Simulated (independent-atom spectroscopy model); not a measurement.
**X-ray reflectivity of MgF₂ / MgO**

Calculated: specular X-ray reflectivity by Parratt recursion with Névot-Croce roughness and Henke factors; no beam divergence or background; θ is the grazing angle of incidence, not 2θ. Photon energy 17479.3 eV; layers from the top.

```
layer  density (g/cm³)  thickness (nm)  roughness of its top (nm)
 MgF₂             2.75            8.07                       0.33
  MgO             3.58       substrate                       0.25
```

(θ (°), log₁₀ R): (0.100, 0.00), (0.150, -1.94), (0.200, -2.25), (0.250, -2.33), (0.300, -2.70), (0.350, -3.33), (0.400, -3.89), (0.450, -3.71), (0.500, -3.68), (0.550, -3.93), (0.600, -4.45), (0.650, -4.87), (0.700, -4.59), (0.750, -4.52), (0.800, -4.73), (0.850, -5.25), (0.900, -5.65), (0.950, -5.30), (1.000, -5.20), (1.050, -5.40), (1.100, -5.92), (1.150, -6.37), (1.200, -5.94), (1.250, -5.81), (1.300, -6.00), (1.350, -6.55), (1.400, -7.11), (1.450, -6.55), (1.500, -6.40), (1.550, -6.58), (1.600, -7.16), (1.650, -7.91), (1.700, -7.16), (1.750, -6.98), (1.800, -7.15), (1.850, -7.76), (1.900, -8.86), (1.950, -7.77), (2.000, -7.56), (2.050, -7.73)

The reflectivity stays below one half from 0.15° on. Away from its ends the grid shows 7 minima deeper than 0.02 in log₁₀ R, and log₁₀ R is -7.7 at 2.05°.
